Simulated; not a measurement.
This cell of VN (rock salt) is off equilibrium:

```
CELL_PARAMETERS angstrom
      0.00000     2.05846     2.05846
      2.05846     0.00000     2.05846
      2.05846     2.05846     0.00000
ATOMIC_POSITIONS crystal
  N  0.00000 0.00000 0.00000
  V  0.50000 0.50000 0.35916
```

The numbers are results of PBE (plane waves to 420 eV, PAW, scalar-relativistic), not measurements. k mesh 16×16×16 (Γ-centred), Fermi-Dirac smearing 0.05 eV. The energy includes the smearing's −TS. Stress and pressure are positive under compression. With partly filled bands, energies and forces of such displacements shift with the k mesh and the smearing. The PAW data are the program's earlier set. VN is run without spin polarisation. VN was relaxed with its symmetry unable to fall.

Problem. Predict the force on every atom, in eV/Å.

Solution. 
```json
[
 {"atom": "N1", "Fx": "-2.562", "Fy": "-2.562", "Fz": "0.000"},
 {"atom": "V2", "Fx": "2.562", "Fy": "2.562", "Fz": "0.000"}
]
```

Problem. What is the stress tensor (GPa)?

Solution. 
```
   39.9    -13.0      0.0
  -13.0     39.9      0.0
    0.0      0.0      2.7
```
The pressure, a third of the trace, is 27.5 GPa.

Problem. In it atom 2 sits (-0.290, -0.290, 0.000) Å away from its relaxed site. What is its energy relative to the relaxed cell?

Solution. 653 meV/cell.

(A displaced cell: forces are minus the slopes of the energy, force constants its curvatures, and phonons follow from these.)
